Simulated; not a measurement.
## Calculated with an electronic-structure code: FeSb, relaxation

The input file (plane waves):

```yaml
crystal:
  lattice:
    - [5.58136742, 2.79068371, 2.79068371]
    - [2.79068371, 5.58136742, 2.79068371]
    - [2.79068371, 2.79068371, 5.58136742]
  atoms:
    - { symbol: Fe, position: [0.0, 0.0, 0.0], spin: 4.0 }
    - { symbol: Fe, position: [0.5, 0.5, 0.5], spin: 4.0 }
    - { symbol: Sb, position: [0.25, 0.25, 0.25] }
    - { symbol: Sb, position: [0.75, 0.75, 0.75] }
kpoints:
  mp_grid: { grid: [6, 6, 6], shift: [0, 0, 0] }
magnetization:
  spin_polarized: true
scf:
  occupations: { method: fermi_dirac, width: 0.091 }
  lower_state_search: "off"
hamiltonian:
  pseudopotentials: { kind: paw }
  xc: pbe
basis:
  ecutwfc: 420
  fft_grid_basis: typed
relax:
  max_steps: 40
  cell: { p_target: 0.0 }
  f_tol: 0.03
output:
  forces: true
  stress: true
  eigenvalues: true
  bader: true
  populations: true
  elf: true
  write_potential: true
  volumetric_format: npy
  dos:
    e_range: [-12, 8]
    de: 0.05
    projected: { site_lists: { Fe: [Fe], Sb: [Sb] } }
  write_density: true
checkpoint:
  read: saved_state
```

Run with:

```bash
dft run input.yaml --threads 2 --pin off --max-ram 4096MiB --backend cpu --events-out ev --progress --plain --runs-dir out
```

Origin of the cell: a known structure type with other elements, at an estimated volume, so it need not be a known compound.

The saved state is a converged single point of the same cell. Its moments changed on the way.

Steps («new basis» is an SCF on plane waves selected anew at the same cell):

```csv
step,ΔF (meV/atom),max force component (eV/Å),P (GPa),volume (Å³),SCF iterations,step was
1,0.0,0.000,-6.45,86.93,13,accepted
2,-48.3,0.000,2.47,75.14,13,accepted
3,-52.4,0.000,-0.48,78.07,11,accepted
4,-53.0,0.000,-0.08,77.63,8,accepted
5,-58.2,0.000,2.14,74.73,12,accepted
6,-71.3,0.000,2.01,73.85,9,accepted
7,-86.7,0.000,-0.05,74.33,9,accepted
8,-97.1,0.000,-0.79,72.21,10,accepted
9,-96.6,0.000,1.26,69.90,11,rejected
10,-97.7,0.000,0.00,71.33,14,accepted
11,-97.7,0.000,0.00,71.27,7,accepted
12,-103.9,0.000,0.67,71.27,10,new basis
13,-106.0,0.000,0.24,71.06,7,accepted
14,-106.2,0.000,0.00,71.04,5,accepted
15,-106.2,0.000,0.01,71.04,10,new basis
```

Step 1, with forces in eV/Å:

```xyz
4
Lattice="5.581 2.791 2.791 2.791 5.581 2.791 2.791 2.791 5.581" Properties=species:S:1:pos:R:3:forces:R:3 pbc="T T T" step=1
Fe    0.000    0.000    0.000    0.000    0.000    0.000
Fe    5.581    5.581    5.581    0.000    0.000    0.000
Sb    2.791    2.791    2.791    0.000    0.000    0.000
Sb    8.372    8.372    8.372    0.000    0.000    0.000
```

Step 2, with forces in eV/Å:

```xyz
4
Lattice="5.313 2.653 2.653 2.653 5.313 2.653 2.653 2.653 5.313" Properties=species:S:1:pos:R:3:forces:R:3 pbc="T T T" step=2
Fe    0.000    0.000    0.000    0.000    0.000    0.000
Fe    5.309    5.309    5.309    0.000    0.000    0.000
Sb    2.655    2.655    2.655    0.000    0.000    0.000
Sb    7.964    7.964    7.964    0.000    0.000    0.000
```

Step 3, with forces in eV/Å:

```xyz
4
Lattice="5.386 2.695 2.695 2.695 5.386 2.695 2.695 2.695 5.386" Properties=species:S:1:pos:R:3:forces:R:3 pbc="T T T" step=3
Fe    0.000    0.000    0.000    0.000    0.000    0.000
Fe    5.388    5.388    5.388    0.000    0.000    0.000
Sb    2.694    2.694    2.694    0.000    0.000    0.000
Sb    8.082    8.082    8.082    0.000    0.000    0.000
```

Step 5, with forces in eV/Å:

```xyz
4
Lattice="5.498 2.934 2.934 2.934 5.498 2.934 2.934 2.934 5.498" Properties=species:S:1:pos:R:3:forces:R:3 pbc="T T T" step=5
Fe    0.000    0.000    0.000    0.000    0.000    0.000
Fe    5.683    5.683    5.683    0.000    0.000    0.000
Sb    2.842    2.842    2.842    0.000    0.000    0.000
Sb    8.525    8.525    8.525    0.000    0.000    0.000
```

Step 6, with forces in eV/Å:

```xyz
4
Lattice="5.630 3.140 3.140 3.140 5.630 3.140 3.140 3.140 5.630" Properties=species:S:1:pos:R:3:forces:R:3 pbc="T T T" step=6
Fe    0.000    0.000    0.000    0.000    0.000    0.000
Fe    5.955    5.955    5.955    0.000    0.000    0.000
Sb    2.978    2.978    2.978    0.000    0.000    0.000
Sb    8.933    8.933    8.933    0.000    0.000    0.000
```

Step 8, with forces in eV/Å:

```xyz
4
Lattice="5.905 3.548 3.548 3.548 5.905 3.548 3.548 3.548 5.905" Properties=species:S:1:pos:R:3:forces:R:3 pbc="T T T" step=8
Fe    0.000    0.000    0.000    0.000    0.000    0.000
Fe    6.500    6.500    6.500    0.000    0.000    0.000
Sb    3.250    3.250    3.250    0.000    0.000    0.000
Sb    9.750    9.750    9.750    0.000    0.000    0.000
```

Step 12, with forces in eV/Å:

```xyz
4
Lattice="5.889 3.546 3.546 3.546 5.889 3.546 3.546 3.546 5.889" Properties=species:S:1:pos:R:3:forces:R:3 pbc="T T T" step=12
Fe    0.000    0.000    0.000    0.000    0.000    0.000
Fe    6.491    6.491    6.491    0.000    0.000    0.000
Sb    3.246    3.246    3.246    0.000    0.000    0.000
Sb    9.737    9.737    9.737    0.000    0.000    0.000
```

Step 13, with forces in eV/Å:

```xyz
4
Lattice="5.936 3.612 3.612 3.612 5.936 3.612 3.612 3.612 5.936" Properties=species:S:1:pos:R:3:forces:R:3 pbc="T T T" step=13
Fe    0.000    0.000    0.000    0.000    0.000    0.000
Fe    6.581    6.581    6.581    0.000    0.000    0.000
Sb    3.290    3.290    3.290    0.000    0.000    0.000
Sb    9.871    9.871    9.871    0.000    0.000    0.000
```

Step 15, with forces in eV/Å:

```xyz
4
Lattice="5.958 3.642 3.642 3.642 5.958 3.642 3.642 3.642 5.958" Properties=species:S:1:pos:R:3:forces:R:3 pbc="T T T" step=15
Fe    0.000    0.000    0.000    0.000    0.000    0.000
Fe    6.621    6.621    6.621    0.000    0.000    0.000
Sb    3.310    3.310    3.310    0.000    0.000    0.000
Sb    9.931    9.931    9.931    0.000    0.000    0.000
```

| Quantity | Value |
| --- | --- |
| Free energy lowered by | 106.2 meV/atom |
| Volume change | -18.28 % |
| Final pressure | 0.01 GPa |
| Relaxation steps listed | 15 |
| Formation energy (elements under the same functional, gases as molecules, uncorrected) | 0.381 eV/atom |
| Gap on the mesh | none (metal) |
| Site moments at the end (small spheres, which read low) | Fe1 +2.0, Fe2 +2.0 μB |
| Total moment | 3.87 μB |


It ran for 2.5 min on 2 threads of Arm Neoverse V2, with other jobs on the host, peak memory 0.61 GiB, from a saved density.
